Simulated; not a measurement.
ZnInGaO4 in an ordered model cell (R3m, Zn and Ga in separate layers; the real crystal mixes them on one site), relaxed and computed with several functionals (plane waves, PAW).

```json
[
 {"functional": "LDA", "a (Å)": "3.278", "c (Å)": "25.484", "V (Å³/atom)": "11.30", "gap (eV)": "1.32", "B₀ by P(V) fit (GPa)": "187"},
 {"functional": "HSE06", "a (Å)": "3.311", "c (Å)": "25.783", "V (Å³/atom)": "11.66", "gap (eV)": "3.03", "B₀ by P(V) fit (GPa)": "180"},
 {"functional": "PBEsol", "a (Å)": "3.315", "c (Å)": "25.749", "V (Å³/atom)": "11.67", "gap (eV)": "1.17", "B₀ by P(V) fit (GPa)": "171"}
]
```

All cells were relaxed under the symmetry of their starts (and spin orders); stability against distortions was not tested throughout. Scalar-relativistic: spin–orbit coupling is off unless named, which matters more the heavier the elements.

Potentials: the later of the program's two PAW sets.

The program is a plane-wave DFT code.
